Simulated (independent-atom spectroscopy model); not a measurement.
**X-ray reflectivity of Bi₂Se₃ / SiC / GaN**

Calculated: specular X-ray reflectivity by Parratt recursion with Névot-Croce roughness and Henke factors; no beam divergence or background; θ is the grazing angle of incidence, not 2θ. Photon energy 8047.8 eV; layers from the top.

```
 layer  density (g/cm³)  thickness (nm)  roughness of its top (nm)
Bi₂Se₃             6.31            2.22                        0.2
   SiC             2.76            17.8                       0.57
   GaN             6.15       substrate                       0.97
```

```csv
θ (°),log₁₀ R
0.1,-0.02
0.15,-0.04
0.2,-0.06
0.25,-0.11
0.3,-0.18
0.35,-0.61
0.4,-3.99
0.45,-1.44
0.5,-1.46
0.55,-2.00
0.6,-2.50
0.65,-2.09
0.7,-2.07
0.75,-2.39
0.8,-2.76
0.85,-2.62
0.9,-2.54
0.95,-2.72
1,-3.02
1.05,-3.08
1.1,-3.00
1.15,-3.09
1.2,-3.31
1.25,-3.47
1.3,-3.46
1.35,-3.50
1.4,-3.65
1.45,-3.83
1.5,-3.89
1.55,-3.92
1.6,-4.02
1.65,-4.18
1.7,-4.26
1.75,-4.30
1.8,-4.36
1.85,-4.47
1.9,-4.54
1.95,-4.57
2,-4.61
2.05,-4.67
2.1,-4.72
2.15,-4.75
2.2,-4.77
2.25,-4.81
2.3,-4.84
2.35,-4.87
2.4,-4.90
2.45,-4.93
2.5,-4.97
2.55,-5.00
2.6,-5.04
2.65,-5.07
2.7,-5.11
2.75,-5.15
2.8,-5.19
2.85,-5.23
2.9,-5.27
2.95,-5.31
3,-5.35
3.05,-5.39
```

The reflectivity stays below one half from 0.35° on. Away from its ends the grid shows 4 minima deeper than 0.02 in log₁₀ R, and log₁₀ R is -5.4 at 3.05°.
